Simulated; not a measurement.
CeO:
```xyz
2
Lattice="0.0000 2.4838 2.4838 2.4838 0.0000 2.4838 2.4838 2.4838 0.0000" Properties=species:S:1:pos:R:3 pbc="T T T"
Ce     0.0000     0.0000     0.0000
O      2.4838     2.4838     2.4838
```

Relaxed with r²SCAN. Special points in fractions of this cell's reciprocal vectors: Γ (0.000, 0.000, 0.000); X (0.500, 0.000, 0.500); U (0.625, 0.250, 0.625); K (0.375, 0.375, 0.750); L (0.500, 0.500, 0.500); W (0.500, 0.250, 0.750).

Task: List the band energies nearest the Fermi level at these points for plane-wave PAW r²SCAN.

Result: In eV from the Fermi level; about four levels below and three above (degenerate sets whole), none deeper than 8.9 eV; points with the same levels are listed once.

```
k                    below           above
-  -----------------------  --------------
Γ  -5.22 -5.22 -5.22 -0.35  0.99 0.99 0.99
X  -4.74 -4.74 -4.20 -2.54  0.44 0.52 0.59
U  -5.69 -5.55 -4.47 -1.01  0.30 0.48 0.60
L        -7.08 -6.62 -6.62  0.04 0.40 0.40
W  -4.61 -4.61 -0.22 -0.22  0.57 0.57 0.58
```

Space group Fm-3m (rock salt). The first step of the workflow began from a Materials Project structure, measured or hypothetical; the Crystallography Open Database copy checked does not list it. Its standing as an ambient phase is unchecked. The cell was relaxed with r²SCAN under the symmetry of its start; whether a distortion lowers the energy is not shown. The run is not spin-polarised. The 4f shell is in the valence. No Hubbard U is applied. Without spin polarisation and U, an open-shell compound can come out a false metal. Scalar-relativistic: spin–orbit coupling is off unless named, which matters more the heavier the elements.

Potentials: the later of the program's two PAW sets.
